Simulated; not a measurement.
Input:

Input:
```yaml
crystal:
  lattice:
    - [2.1492735014, 1.2408836346, 3.6528904789]
    - [-2.1492735014, 1.2408836346, 3.6528904789]
    - [0.0, -2.4817672692, 3.6528904789]
  atoms:
    - { symbol: Sb, position: [0.2354064577, 0.2354064577, 0.2354064577] }
    - { symbol: Sb, position: [0.7645935423, 0.7645935423, 0.7645935423] }
kpoints:
  mp_grid: { grid: [12, 12, 12] }
basis: { xc_grid: 2 }
hamiltonian:
  xc: lda
  pseudopotentials: { kind: paw }
scf:
  occupations: { method: gaussian, width: 0.05 }
relax:
  f_tol: 0.002
  max_steps: 60
  cell: { stress_tol: 0.008 }
output: { eigenvalues: true }
```

Output (shortened):

```
Pseudopotential: Sb, paw, valence charge 15
Functional definition: SPW92
Crystal: 2 atoms, lattice volume = 58.454 Å³
Basis set: ecut = 420 eV, 1153 PW (Γ), exchange–correlation on 60×60×60 points (8 copies of the dense FFT grid, shifted against one another)
Bands: 19, of which v1, the nominal top of the filled ones, is band 15 counted from 1 (14 counted from 0)
Symmetry: 12 space group operations
Space group: R-3m (ITA 166), of the structure as read, at distance tolerance 3.9e-5 Å
k-points: 189 of 1728
SCF 1 converged in 6 iterations: F = -12671.640997 eV  dr2 = 3.20e-8
relax step   1: F+E_penalty+E_count = -12671.64099736 eV  Δ(F+E_penalty+E_count) = +0.000e0 eV  max|allowed force component| = 4.355e-2 eV/Å  Δτ_max = 0.0000 Å  P = +0.020 GPa  Ω = 58.454 Å³  (6 SCF iters, dr2 threshold 1.00e-7 eV, accepted)
Crystal: 2 atoms, lattice volume = 58.397 Å³
SCF 2 converged in 5 iterations: F = -12671.641085 eV  dr2 = 1.06e-8
relax step   2: F+E_penalty+E_count = -12671.64108500 eV  Δ(F+E_penalty+E_count) = -8.764e-5 eV  max|allowed force component| = 3.573e-2 eV/Å  Δτ_max = 0.0083 Å  P = -0.094 GPa  Ω = 58.397 Å³  energy of the carried Pulay correction = +1.330e-5 eV  (5 SCF …
Crystal: 2 atoms, lattice volume = 58.376 Å³
SCF 3 converged in 6 iterations: F = -12671.641265 eV  dr2 = 5.68e-13
relax step   3: F+E_penalty+E_count = -12671.64126506 eV  Δ(F+E_penalty+E_count) = -1.801e-4 eV  max|allowed force component| = 9.583e-4 eV/Å  Δτ_max = 0.0035 Å  P = -0.001 GPa  Ω = 58.376 Å³  energy of the carried Pulay correction = +1.836e-5 eV  (6 SCF …
Crystal: 2 atoms, lattice volume = 58.373 Å³
SCF 4 converged in 7 iterations: F = -12671.641267 eV  dr2 = 3.48e-16
relax step   4: F+E_penalty+E_count = -12671.64126661 eV  Δ(F+E_penalty+E_count) = -1.546e-6 eV  max|allowed force component| = 5.959e-4 eV/Å  Δτ_max = 0.0001 Å  P = -0.002 GPa  Ω = 58.373 Å³  energy of the carried Pulay correction = +1.897e-5 eV  (7 SCF …
Crystal: 2 atoms, lattice volume = 58.373 Å³
SCF 5 converged in 11 iterations: F = -12671.641246 eV  dr2 = 8.73e-19
relax step   5: F+E_penalty+E_count = -12671.64124610 eV  Δ(F+E_penalty+E_count) = +2.051e-5 eV  max|allowed force component| = 5.999e-4 eV/Å  Δτ_max = 0.0000 Å  P = -0.002 GPa  Ω = 58.373 Å³  stress off target by 7.56e-3 GPa  SCF on the basis re-selected at …
SCF converged after 11 iterations
Stability not checked: this state was not tested for a lower state beside it, because too few of the mixer's solves of this state at the end of the SCF gave a …
Free energy (F): -12671.641246 eV
Harris-Foulkes:  -12671.641246 eV  (|F-HF|=7.28e-12)
Internal energy: -12671.641113 eV  (E = F + TS)
E sigma→0 (E₀):  -12671.641180 eV
Entropy (-TS):   -0.000133 eV (-0.066 meV/atom)
Fermi energy:    10.175573 eV
--- Per-component energies (eV) ---
  E_band       = -332.140411
  E_kinetic    = 417.608128
  E_local      = -3142.729070  (includes V_loc(G=0)·N_el)
  E_nonlocal   = 732.722881
  E_hartree    = 1423.027822
  E_xc         = -276.434742
  E_vxc        = -195.545850  (∫ρ·V_xc dr)
  E_paw        = -8853.041917  (= ΣΔE_a)
  E_vpaw       = -990.252139  (= ΣTr[D̂ρ^β])
  E_aug_tail   = -0.000004  (compensation charges beyond the density's cutoff)
  E_ewald      = -2973.911858
  E_core_change = 1.117647  (= ΣΔE_core)
  E_smearing   = -0.000133  (= −TS)
  E_closure    = 0.000000  (closes the sum)
  Σ components = -12671.641246   (vs F -12671.641246, Δ=0.00e0)
--- Forces (eV/Å), atoms counted from 1 ---
  atom   1  Sb     0.00000000     0.00000000     0.00059992
  atom   2  Sb     0.00000000     0.00000000    -0.00059992
  max |Σ_I F_I| component: 9.25e-18 eV/Å
--- Stress (GPa, compression-positive) ---
        0.000485       0.000000       0.000000
        0.000000       0.000485       0.000000
        0.000000       0.000000      -0.007557
  P = ⅓ Tr σ = -0.0022 GPa (-0.022 kbar)
--- Band table (eV; the first three rows and the last of 189) ---
  k-point 0: bands = ["-19.1025", "-19.1025", "-19.0045", "-19.0045", "-18.9834", "-18.8831", "-18.8831", "-18.8781", "-18.7984", "-18.7984", "-2.7015", "5.4792", "8.2447", "8.3891", "8.3891", "12.5952", "13.0818", "13.0818", "15.3016"]
  k-point 1: bands = ["-19.0990", "-19.0980", "-19.0028", "-19.0020", "-18.9814", "-18.8851", "-18.8846", "-18.8800", "-18.8029", "-18.8021", "-2.6230", "5.0920", "8.2680", "8.3807", "8.5778", "12.5007", "12.8536", "12.8545", "14.9858"]
  k-point 2: bands = ["-19.0888", "-19.0850", "-18.9983", "-18.9950", "-18.9755", "-18.8909", "-18.8897", "-18.8850", "-18.8159", "-18.8128", "-2.3884", "4.2085", "8.2898", "8.3653", "8.9472", "12.1261", "12.2919", "12.3122", "14.8297"]
  k-point 188: bands = ["-19.0364", "-19.0364", "-18.9791", "-18.9791", "-18.9555", "-18.9038", "-18.9024", "-18.9024", "-18.8698", "-18.8698", "-0.9152", "0.9563", "8.9662", "8.9662", "9.7600", "10.1811", "10.1811", "11.1785", "17.6112"]
--- Relaxed structure (4 steps of the walk, 4 accepted, 1 SCFs on fresh bases) ---
  F+E_penalty+E_count = -12671.64124610 eV   max|allowed force component| = 5.999e-4 eV/Å   (the final SCF, on the basis selected at the relaxed cell)
  cell:  # Å, volume = 58.3731 Å³
    - [2.146914684710359, 1.2395217711446858, 3.655883692721266]
    - [-2.146914684710359, 1.2395217711446858, 3.655883692721266]
    - [0.0, -2.479043542289372, 3.655883692721266]
  atoms:
    - { symbol: Sb, position: [0.23585705730036005, 0.23585705730036005, 0.23585705730036002] }
    - { symbol: Sb, position: [0.76414294269964, 0.76414294269964, 0.76414294269964] }
```

Cost: about 50 core-seconds (a rough figure) on shared cores.

The cell was relaxed with LDA under the symmetry of its start. Scalar-relativistic: spin–orbit coupling is off unless named, which matters more the heavier the elements.

Potentials: the later of the program's two PAW sets.

The program is a plane-wave DFT code.
